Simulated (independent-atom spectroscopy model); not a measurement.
**Photoelectron survey of Ba₂MgGe₂O₇**

Material: Ba₂MgGe₂O₇, density 4.68 g/cm³ (from a DFT-relaxed cell). Peak areas are calculated for a homogeneous solid (computed cross sections, dipole angular factors, TPP-2M paths, tabulated binding energies of the elements, no chemical shifts). The TPP-2M gap parameter is set to 0, which shortens the paths if the solid is an insulator. At this photon energy non-dipole terms are ignored and TPP-2M is extrapolated. Listed are full shells bound by more than 14 eV, with kinetic energy above 150 eV and area above 1 % of the strongest (a doublet is listed only if both partners pass the cuts on binding and kinetic energy, and then whole if its stronger partner passes 1 %); Auger lines and the 2s levels of N, O and F are left out, and shallow levels are bands in real solids.

Input settings:

```yaml
task: "xps"
elements: ["Ba", "Mg", "Ge", "O"]
counts: [2, 1, 2, 7]
density: 4.68   # g/cm^3
photon_energy: 5414.7   # eV
source_analyser_angle: 54.7   # deg
valence_electrons: 56
tpp_gap_parameter: 0.0   # eV
```

Conditions: photon energy 5414.7 eV, 54.7° between source and analyser.

```
binding energy (eV)  assignment  relative intensity
               14.8    Ba 5p3/2                 3.5
               17.0    Ba 5p1/2                 2.0
               30.3       Ba 5s                 2.6
               88.6       Mg 2s                 1.3
               89.9    Ba 4d5/2                10.8
               92.6    Ba 4d3/2                 7.8
              120.8    Ge 3p3/2                10.0
              124.9    Ge 3p1/2                 5.4
              178.6    Ba 4p3/2                23.7
              180.1       Ge 3s                11.9
              192.0    Ba 4p1/2                13.2
              253.5       Ba 4s                13.9
              532.0        O 1s                29.7
              780.5    Ba 3d5/2                55.3
              795.7    Ba 3d3/2                39.8
             1063.0    Ba 3p3/2               100.0
             1137.0    Ba 3p1/2                54.7
             1217.0    Ge 2p3/2                65.3
             1248.1    Ge 2p1/2                35.1
             1293.0       Ba 3s                49.3
             1303.0       Mg 1s                18.7
             1414.6       Ge 2s                62.1
```
